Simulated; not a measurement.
Polymorphs of Zr, each relaxed with the unnamed program at the PBE level (PAW):

A: diamond (Fd-3m)
a = 6.277 Å, b = 6.277 Å, c = 6.277 Å, α = 90.00°, β = 90.00°, γ = 90.00°

| atom | site | symmetry | x | y | z |
|---|---|---|---|---|---|
| Zr | 8b | -43m | 0.5000 | 0.5000 | 0.5000 |

B: P6/mmm
a = b = 5.043 Å, c = 3.149 Å, α = β = 90.00°, γ = 120.00°

```csv
atom,site,symmetry,x,y,z
Zr,1a,6/mmm,0.0000,0.0000,0.0000
Zr,2d,-6m2,0.3333,0.6667,0.5000
```

Rank these by energy per atom at 0 K (lowest first), as PBE gives it.

B (+0 meV/atom), A (+2404 meV/atom)

Typed or built starts, not in the databases checked: A. Not the usual ambient phase: A; B. All cells were relaxed under the symmetry of their starts (and spin orders); stability against distortions was not tested throughout. Rows with no word on spin ran without spin polarisation. Scalar-relativistic: spin–orbit coupling is off unless named, which matters more the heavier the elements.

Energies hold the estimated change up to a 700 eV cutoff; steps of a few meV lie near the error of the meshes.

Potentials: the earlier of the program's two PAW sets.
